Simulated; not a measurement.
Input:

Input:
```yaml
crystal:
  lattice:
    - [3.929101684, 0.0, 0.0]
    - [0.0, 3.929101684, 0.0]
    - [0.0, 0.0, 3.929101684]
  atoms:
    - { symbol: Zr, position: [0.0, 0.0, 0.0] }
    - { symbol: Rh, position: [0.5, 0.5, 0.0] }
    - { symbol: Rh, position: [0.0, 0.5, 0.5] }
    - { symbol: Rh, position: [0.5, 0.0, 0.5] }
kpoints:
  mp_grid: { grid: [10, 10, 10] }
  band_path:
    path:
      - [[0.0, 0.0, 0.0], [0.0, 0.5, 0.0], [0.5, 0.5, 0.0], [0.0, 0.0, 0.0], [0.5, 0.5, 0.5], [0.0, 0.5, 0.0]]  # Γ-X-M-Γ-R-X
      - [[0.5, 0.5, 0.5], [0.5, 0.5, 0.0]]  # R-M
    npoints: 18
hamiltonian:
  xc: r2scan
  pseudopotentials: { kind: paw }
scf:
  n_extra_bands: 8
  convergence: { dr2_threshold: 0.0000000001 }
  occupations: { method: gaussian, width: 0.1 }
checkpoint: { write: metal.run }
output:
  forces: true
  stress: true
  eigenvalues: true
  cutoff_correction: 700 eV
  dos:
    e_range: [-15.0, 12.0]
    de: 0.05
    nscf_kmesh: { grid: [16, 16, 16] }
    projected: { site_lists: { cell: [Rh, Zr] } }
```

Output (shortened):

```
Pseudopotential: Zr, paw, valence charge 12
Pseudopotential: Rh, paw, valence charge 17
Functional definition: r2SCAN
Crystal: 4 atoms, lattice volume = 60.657 Å³
Basis set: ecut = 500 eV, 1551 PW (Γ), exchange–correlation on 120×120×120 points (64 copies of the dense FFT grid, shifted against one another)
Bands: 40, of which v1, the nominal top of the filled ones, is band 32 counted from 1 (31 counted from 0)
Symmetry: 48 space group operations
Space group: Pm-3m (ITA 221), of the structure as read, at distance tolerance 3.9e-5 Å
k-points: 56 of 1000
SCF iter   1: F=—  HF=-23443.789189 eV  |F-HF|=—  |Δ(HF+E_count)|=         —  Δρ=1.67e-2  dr2=1.99e-1  dr2_τ=5.32e-2  ethr=1.77e-3  ⟨swp⟩=5.6  Hψ=7813  notcnv=0  defer=5
preconditioner: auto → Kerker (q_TF=auto, 2.746 Å⁻¹)
SCF iter   2: F=—  HF=-23443.834043 eV  |F-HF|=—  |Δ(HF+E_count)|=   4.49e-2  Δρ=9.00e-3  dr2=3.49e-2  dr2_τ=4.32e-3  ethr=3.16e-4  ⟨swp⟩=2.0  Hψ=2965  notcnv=0  defer=143
SCF iter   3: F=—  HF=-23443.832563 eV  |F-HF|=—  |Δ(HF+E_count)|=   1.48e-3  Δρ=2.18e-3  dr2=2.29e-3  dr2_τ=2.40e-4  ethr=5.54e-5  ⟨swp⟩=2.2  Hψ=3379  notcnv=0  defer=143
SCF iter   4: F=—  HF=-23443.832706 eV  |F-HF|=—  |Δ(HF+E_count)|=   1.43e-4  Δρ=4.62e-4  dr2=1.04e-4  dr2_τ=1.04e-5  ethr=3.64e-6  ⟨swp⟩=2.3  Hψ=3295  notcnv=0  defer=143
SCF iter   5: F=—  HF=-23443.832769 eV  |F-HF|=—  |Δ(HF+E_count)|=   6.30e-5  Δρ=1.83e-4  dr2=3.52e-5  dr2_τ=1.56e-6  ethr=1.64e-7  ⟨swp⟩=2.0  Hψ=3791  notcnv=0  defer=143
SCF iter   6: F=—  HF=-23443.832766 eV  |F-HF|=—  |Δ(HF+E_count)|=   2.22e-6  Δρ=1.35e-4  dr2=1.79e-5  dr2_τ=9.43e-7  ethr=5.59e-8  ⟨swp⟩=2.0  Hψ=2934  notcnv=0  defer=143
SCF iter   7: F=—  HF=-23443.832768 eV  |F-HF|=—  |Δ(HF+E_count)|=   1.24e-6  Δρ=4.44e-5  dr2=1.74e-6  dr2_τ=1.54e-8  ethr=2.84e-8  ⟨swp⟩=1.3  Hψ=2164  notcnv=0  defer=143
SCF iter   8: F=—  HF=-23443.832767 eV  |F-HF|=—  |Δ(HF+E_count)|=   1.02e-6  Δρ=7.13e-6  dr2=4.46e-8  dr2_τ=9.06e-10  ethr=2.77e-9  ⟨swp⟩=2.3  Hψ=2820  notcnv=0  defer=143
SCF iter  10: F=-23443.832767 eV  HF=-23443.832767 eV  |F-HF|=3.64e-12  |Δ(HF+E_count)|=  7.60e-10  Δρ=3.65e-7  dr2=5.76e-11  dr2_τ=5.72e-12  ethr=1.00e-12  ⟨swp⟩=7.8  Hψ=9939  notcnv=0
SCF 1 converged in 10 iterations: F = -23443.832767 eV  dr2 = 5.76e-11
NSCF: frozen V_eff on 110 k-points
NSCF: frozen V_eff on 165 k-points
SCF converged after 10 iterations
Free energy (F): -23443.832767 eV
Harris-Foulkes:  -23443.832767 eV  (|F-HF|=3.64e-12)
Internal energy: -23443.821394 eV  (E = F + TS)
E sigma→0 (E₀):  -23443.827080 eV
Entropy (-TS):   -0.011372 eV (-2.843 meV/atom)
Estimated correction to a cutoff of 700 eV: -0.007217 eV
Fermi energy:    20.206828 eV
--- Per-component energies (eV) ---
  E_band       = -415.935792
  E_kinetic    = 2057.520529
  E_local      = -5646.175149  (includes V_loc(G=0)·N_el)
  E_nonlocal   = 1145.599127
  E_hartree    = 2007.359226
  E_xc         = -808.587557
  E_vxc        = -1157.754260  (∫ρ·V_xc dr)
  E_paw        = -13784.445323  (= ΣΔE_a)
  E_vpaw       = -906.733519  (= ΣTr[D̂ρ^β])
  E_aug_tail   = 0.001898  (compensation charges beyond the density's cutoff)
  E_vtau       = 76.887565  (kinetic-family band-sum trace: ∫τ·v_τ [+ j·A + Jᵃ·Aᵃ] dr)
  E_ewald      = -8413.819527
  E_core_change = -1.274620  (= ΣΔE_core)
  E_smearing   = -0.011372  (= −TS)
  E_closure    = 0.000000  (closes the sum)
  Σ components = -23443.832767   (vs F -23443.832767, Δ=0.00e0)
  [band-id]    e_kinetic+e_local+e_nonlocal+2·e_hartree+e_vxc+e_vpaw+e_augmentation_tail+e_vtau = -415.935355   (vs E_band -415.935792, Δ=4.37e-4)
--- Forces (eV/Å), atoms counted from 1 ---
  atom   1  Zr     0.00000000     0.00000000     0.00000000
  atom   2  Rh     0.00000000     0.00000000     0.00000000
  atom   3  Rh     0.00000000     0.00000000     0.00000000
  atom   4  Rh     0.00000000     0.00000000     0.00000000
  max |Σ_I F_I| component: 0.0 eV/Å
--- Stress (GPa, compression-positive) ---
       -0.000213       0.000000       0.000000
        0.000000      -0.000213       0.000000
        0.000000       0.000000      -0.000213
  P = ⅓ Tr σ = -0.0002 GPa (-0.002 kbar)
--- Band table (eV; the first three rows and the last of 56) ---
  k-point 0: bands = ["-60.2588", "-60.1764", "-60.1764", "-30.0071", "-27.5117", "-27.5117", "-27.5117", "-27.2990", "-27.2990", "-27.2990", "-27.1167", "-27.1167", "-27.1167", "-7.3540", "-7.3540", "-7.3540", "13.0365", "14.5506", "14.5506", "14.8856", …
  k-point 1: bands = ["-60.2570", "-60.1781", "-60.1764", "-30.0090", "-27.5062", "-27.5062", "-27.5012", "-27.3007", "-27.3007", "-27.2996", "-27.1253", "-27.1206", "-27.1206", "-7.3660", "-7.3560", "-7.3560", "13.1776", "14.6408", "14.6541", "14.9660", …
  k-point 2: bands = ["-60.2518", "-60.1832", "-60.1763", "-30.0140", "-27.4908", "-27.4908", "-27.4714", "-27.3058", "-27.3058", "-27.3011", "-27.1502", "-27.1310", "-27.1310", "-7.3974", "-7.3615", "-7.3615", "13.5849", "14.8867", "14.9503", "15.1943", …
  k-point 55: bands = ["-60.2034", "-60.2034", "-60.2034", "-29.9979", "-27.5896", "-27.5076", "-27.5076", "-27.5076", "-27.1666", "-27.1666", "-27.1666", "-27.1061", "-27.1061", "-7.4073", "-7.4073", "-7.4073", "14.8535", "14.8535", "14.8535", "15.1790", …
```

Cost: around 90 core-seconds (rough) on shared cores.

The first step of the workflow began from a Materials Project structure, measured or hypothetical; the Crystallography Open Database files this formula in space group No. 221, but the cells were not matched. Whether it is the stable phase at ambient conditions was not checked. The r²SCAN relaxation kept the symmetry of its start; its stability against distortions is not shown here. The run is not spin-polarised. Scalar-relativistic: spin–orbit coupling is off unless named, which matters more the heavier the elements.

Potentials: the later of the program's two PAW sets.

The program is a plane-wave DFT code.
